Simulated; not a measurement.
## Computed frozen-phonon scan: hypothetical WGe (rock salt)

hypothetical WGe (rock salt)

```
WGe
1.0
    0.00000     5.12164     5.12164
    2.56082     2.56082     5.12164
    2.56082     2.56082     0.00000
Ge W
2 2
Cartesian
  0.00000   0.00000   0.00000
  2.56082   5.12164   2.56082
  2.56082   2.56082   2.56082
  2.56082   5.12164   5.12164
```

The atoms are displaced by Q × the pattern below (from a DFPT mode at X = (0.5, 0.5, 0.0), largest move 1; Q in Å), at fixed cell. (q is in reciprocal vectors of the primitive cell; the cell shown is doubled to hold the pattern.)

```tsv
atom	x	y	z
Ge1	0.000	0.000	0.828
Ge2	0.000	0.000	-0.828
W3	0.000	0.000	1.000
W4	0.000	0.000	-1.000
```

Computed with r2SCAN (plane waves to 500 eV, PAW, scalar-relativistic). k mesh 16×16×16 (Γ-centred), Fermi-Dirac smearing 0.05 eV. E stands for the smeared free energy. Stress and pressure are positive under compression. With partly filled bands, energies and forces of such displacements shift with the k mesh and the smearing. Spin-orbit coupling is left out, though W is heavy. WGe is run without spin polarisation. WGe was placed on the rocksalt prototype; in this space group it isn't among the measured cells at hand, so it is a hypothetical phase, unless it forms under other conditions. WGe was relaxed with its symmetry unable to fall. ΔE is measured from the undisplaced structure.

| Q (Å) | ΔE (meV/cell) | −dE/dQ from forces (eV/Å) | P (GPa) |
|---|---|---|---|
| -0.660 | -1684 | 0.669 | -5.8 |
| -0.550 | -1671 | -1.066 | -8.0 |
| -0.440 | -1403 | -3.509 | -7.1 |
| -0.330 | -978 | -3.966 | -5.0 |
| -0.220 | -551 | -3.817 | -2.7 |
| -0.110 | -169 | -2.878 | -0.8 |
| 0.000 | 0 | 0.000 | 0.0 |
| 0.110 | -169 | 2.878 | -0.8 |
| 0.220 | -551 | 3.817 | -2.7 |
| 0.330 | -978 | 3.966 | -5.0 |
| 0.440 | -1403 | 3.509 | -7.1 |
| 0.550 | -1671 | 1.066 | -8.0 |
| 0.660 | -1684 | -0.669 | -5.8 |

Read from the data:

| Property | Result |
|---|---|
| Energy at Q = 0.660 Å | -1684 meV/cell |
| Space group of the distorted cell | P4/nmm (No. 129), lowered from Fm-3m |
| Symmetry of the curve | even: the same for both signs |
| Shape of the curve | a double well: the undisplaced structure is a maximum between two minima |
| Position of the deepest minimum (fit) | 0.61 Å from zero |
| Depth of the well (fit) | 1723 meV/cell, cell held fixed |
| Harmonic wavenumber from the curvature (finite differences) | 130i cm⁻¹ |
| Wavenumber by perturbation theory (DFPT, on another k mesh) | 130i cm⁻¹ |

(For displaced atoms, the force is minus the slope of the energy, and its curvature is a force constant, which sets phonon frequencies.)
